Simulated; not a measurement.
In LDA in a plane-wave PAW code, ZrGeTe in the tetragonal phase (P4/nmm; Zr on 2c, Ge on 2a, Te on 2c) relaxes to a = 3.818 Å, c = 8.483 Å. Its formation energy from the elements is -885 meV/atom, with no fitted shifts.

Electronic character: metallic (no gap).

The highest mode at Γ lies at 243 cm⁻¹.

The first step of the workflow began from a Materials Project structure, measured or hypothetical; the Crystallography Open Database files this formula in space group No. 129, but the cells were not matched. Its standing as an ambient phase is unchecked. The LDA relaxation kept the symmetry of its start; whether a distortion lowers the energy is not shown. No spin polarisation was allowed. As this level gives no gap, phonon frequencies hold no LO–TO term and depend on the k-mesh and smearing (Fermi–Dirac, 0.1 eV here). The references are the lowest solids computed at this level, not always the standard phases. Spin–orbit coupling is left out wherever it is not named.

Potentials: the later of the program's two PAW sets.
